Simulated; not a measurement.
Phonons of a relaxed structure of Au by density-functional perturbation theory (low response-accuracy setting, no LO–TO term) at Γ and zone-boundary points with q components 0 or ½ of the primitive reciprocal vectors. Calculation: r2SCAN (plane waves to 500 eV, PAW, scalar-relativistic). Γ-centred k-mesh 20×20×20, Fermi–Dirac smearing 0.05 eV. The values are rounded to 5 cm⁻¹; in metals and narrow-gap cells they move by 10 % and more with mesh and smearing.

```yaml
crystal:
  lattice:
    - [0.00000, 2.06204, 2.06204]
    - [2.06204, 0.00000, 2.06204]
    - [2.06204, 2.06204, 0.00000]
  atoms:
    - { symbol: Au, position: [0.00000, 0.00000, 0.00000] }
```

Space group Fm-3m (No. 225), fcc (Cu type).

Question: Is this structure dynamically stable at those wavevectors?

Answer: No instability shows at these points (nothing beyond 15i cm⁻¹, the threshold used here). Other wavevectors were not sampled, so this does not prove stability.

Question: Give the phonon wavenumbers.

Answer: 
| q | wavenumbers (cm⁻¹; i marks imaginary) |
|---|---|
| Γ | 0 (×3) |
| L (½, 0, 0) | 55 (×2), 140 |
| X (½, ½, 0) | 80 (×2), 140 |

No spin polarisation in the result.
